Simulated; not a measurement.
BaGaSiH:
```yaml
crystal:
  lattice:
    - [4.29865, 0.00000, 0.00000]
    - [-2.14933, 3.72274, 0.00000]
    - [0.00000, 0.00000, 5.23799]
  atoms:
    - { symbol: Ba, position: [0.00000, 0.00000, 0.00012] }
    - { symbol: Ga, position: [0.66667, 0.33333, 0.54160] }
    - { symbol: Si, position: [0.33333, 0.66667, 0.45480] }
    - { symbol: H, position: [0.66667, 0.33333, 0.87719] }
```

Relaxed with PBE. Special points in fractions of this cell's reciprocal vectors: Γ (0.000, 0.000, 0.000); M (0.500, 0.000, 0.000); K (0.333, 0.333, 0.000); A (0.000, 0.000, 0.500); L (0.500, 0.000, 0.500); H (0.333, 0.333, 0.500).

**Question.** List the band energies nearest the valence-band maximum at these points for PBE (plane waves, PAW).

**Answer.** In eV from the valence-band maximum; about four levels below and three above (degenerate sets whole), none deeper than 8.9 eV; points with the same levels are listed once.

```
k                          below           above
-  -----------------------------  --------------
Γ        -4.13 -1.01 -0.49 -0.49  0.70 3.28 3.28
M        -6.41 -3.20 -1.33 -0.55  0.56 1.94 3.14
K  -6.58 -6.57 -3.27 -2.89 -0.79  1.10 2.73 4.00
A        -5.30 -0.12 -0.12 -0.02  0.79 1.85 1.85
L        -5.78 -3.44 -1.79 -0.84  1.63 3.29 3.80
H        -6.84 -3.16 -2.45 -0.51  3.25 3.94 4.03
```

Space group P3m1. The first step of the workflow began from a Materials Project structure, measured or hypothetical; the Crystallography Open Database files this formula in space group No. 156, but the cells were not matched. Whether it is the stable phase at ambient conditions was not checked. The PBE relaxation kept the symmetry of its start; whether a distortion lowers the energy is not shown. Spin–orbit coupling is left out wherever it is not named.

Potentials: the later of the program's two PAW sets.
